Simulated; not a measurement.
In plane-wave PAW PBE, CoPdN2 in the trigonal phase (R-3m; Co on 3b, Pd on 3a, N on 6c) relaxes to a = 2.793 Å, c = 18.075 Å. Co has 6 nearest neighbours from 1.92 Å (octahedral); Pd has 2 nearest neighbours from 1.97 Å (linear). Against the elements it lies at 0.50 eV/atom, with no fitted shifts.

Electronic character: metallic (no gap). The magnetic state found is non-magnetic (starting moments vanished).

The start of the workflow was typed in or built on a structure type; neither database checked (COD, Materials Project) lists it. Whether it is the stable phase at ambient conditions was not checked. The PBE relaxation kept the symmetry of its start; its stability against distortions is not shown here. The workflow began spin-polarised and lost its moments. Its formation energy is positive at this level, so the cell may be metastable or incomplete. The references are the lowest solids computed at this level, not always the standard phases (solids in place of the gases). Scalar-relativistic: spin–orbit coupling is off unless named, which matters more the heavier the elements.

Potentials: the earlier of the program's two PAW sets.
